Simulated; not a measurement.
An input:

Input:
```yaml
crystal:
  lattice:
    - [5.1437063975, 0.0, 0.0]
    - [0.0, 5.620600114, 0.0]
    - [-0.000017074, 0.0, 5.7830461599]
  atoms:
    - { symbol: Ag, position: [0.5, 0.0, 0.5] }
    - { symbol: Ag, position: [0.5, 0.5, 0.0] }
    - { symbol: Ag, position: [0.0, 0.5, 0.5] }
    - { symbol: Ag, position: [0.0, 0.0, 0.0] }
    - { symbol: F, position: [0.6858569691, 0.3032660712, 0.6293307106] }
    - { symbol: F, position: [0.3141430309, 0.6967339288, 0.3706692894] }
    - { symbol: F, position: [0.3141430309, 0.8032660712, 0.8706692894] }
    - { symbol: F, position: [0.6858569691, 0.1967339288, 0.1293307106] }
    - { symbol: F, position: [0.1858569083, 0.196733711, 0.3706703925] }
    - { symbol: F, position: [0.8141430917, 0.803266289, 0.6293296075] }
    - { symbol: F, position: [0.8141430917, 0.696733711, 0.1293296075] }
    - { symbol: F, position: [0.1858569083, 0.303266289, 0.8706703925] }
kpoints:
  mp_grid: { grid: [6, 5, 5] }
  band_path:
    path:
      - [[0.0, 0.0, 0.0], [0.0, 0.5, 0.0], [0.0, 0.5, 0.5], [0.0, 0.0, 0.5], [0.0, 0.0, 0.0], [-0.5, 0.0, 0.5], [-0.5, 0.5, 0.5], [0.0, 0.5, 0.0], [-0.5, 0.5, 0.0], [-0.5, 0.0, 0.0], [0.0, 0.0, 0.0]]  # Γ-Z-D-B-Γ-A-E-Z-C_2-Y_2-Γ
      - [VBM, CBM]
    npoints: 11
hamiltonian:
  xc: r2scan
  pseudopotentials: { kind: paw }
magnetization: { spin_polarized: true }
scf:
  n_extra_bands: 25
  convergence: { dr2_threshold: 0.0000000001 }
  occupations: { method: gaussian, width: 0.02 }
checkpoint: { write: static.run }
output:
  forces: true
  stress: true
  eigenvalues: true
  cutoff_correction: 700 eV
  dos:
    e_range: [-15.0, 12.0]
    de: 0.05
    nscf_kmesh: { grid: [8, 8, 7] }
    projected: { site_lists: { cell: [Ag, F] } }
```

### Question
The run started spin-polarised (site moments not shown) and ended antiferromagnetic, with the first two Ag opposed to the last two. With the symmetry of that order, how many symmetry operations and irreducible k-points does it report?

### Answer
4 operations, 48 of 150 k-points.

### Question
With a cutoff of 500 eV, how many plane waves at Γ?

### Answer
4251.

It took very roughly 19 core-minutes on shared server cores.

Space group Pbca. The first step of the workflow began from a Materials Project structure, measured or hypothetical; the Crystallography Open Database files this formula in space group No. 61, but the cells were not matched. Whether it is the stable phase at ambient conditions was not checked. The cell was relaxed with r²SCAN under the symmetry of its start, as lowered by the spin order; whether a distortion lowers the energy is not shown. Spin order of the final state: antiferromagnetic, the only order run, not a proven ground state. Other orbital occupations within this spin state were not tried. No Hubbard U is applied. A crystal of weakly bound layers computed without a dispersion correction: the cell and the soft elastic constants depend strongly on that. Point labels and valley counts follow the cell and symmetry of the run, lower than the named group.

Potentials: the later of the program's two PAW sets.

The program is a plane-wave DFT code.
